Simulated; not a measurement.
## Hf₄B₃ and its competing phases

Method: DFT PBE, scalar-relativistic, plane waves, PAW. All cells share a 420 eV cutoff and Γ-centred k meshes spaced about 0.3 Å⁻¹ or finer (0.25 for metals, 2π included). No spin polarisation.

Formation energies are uncorrected and refer to the elements' standard structures at the same level.

Temperature and zero-point effects are left out. The k mesh leaves some 4 meV/atom of noise in the energy of each metallic cell. Spin–orbit coupling, which can matter for Hf, is left out.

The competitors are the elements and 4 reference phases of this chemical system (from databases or known types: HfB, HfB12, HfB2, HfB3), relaxed at the same level; other known phases may be missing.

The candidate was reached from: a cell proposed by chemical analogy.

```
CELL_PARAMETERS angstrom
3.16654 0.00000 0.00000
-1.58327 2.74230 0.00000
0.00000 0.00000 23.36285
ATOMIC_POSITIONS crystal
Hf 0.66667 0.33333 0.44386
Hf 0.33333 0.66667 0.55614
Hf 0.00000 0.00000 0.92547
Hf 0.00000 0.00000 0.07453
Hf 0.00000 0.00000 0.22224
Hf 0.00000 0.00000 0.77776
Hf 0.66667 0.33333 0.66348
Hf 0.33333 0.66667 0.33652
B 0.33333 0.66667 0.14902
B 0.66667 0.33333 0.14933
B 0.33333 0.66667 0.99988
B 0.66667 0.33333 0.00012
B 0.66667 0.33333 0.85098
B 0.33333 0.66667 0.85067
```

The lowest competing mixture at this composition:

```tsv
phase	space group	source	share of atoms	ΔE_f (eV/atom)
Hf	-	element	0.3571	-0.0012
HfB2	P6/mmm (No. 191)	COD	0.6429	-1.008
```

The lowest database cell of Hf (-0.0012) lies slightly below the reference, hence the non-zero entry.

Task: What are the hull's energy here, the candidate's formation energy and its margin?

Result: The hull lies at -0.648 eV/atom, the weighted sum of the last column. The candidate has -0.630 eV/atom, which is 18 meV/atom above it (19 meV/atom from unrounded values). That margin is within the range where metastable phases are often made. Phonons aren't part of this comparison. It holds B–B nets (shortest 1.83 Å).
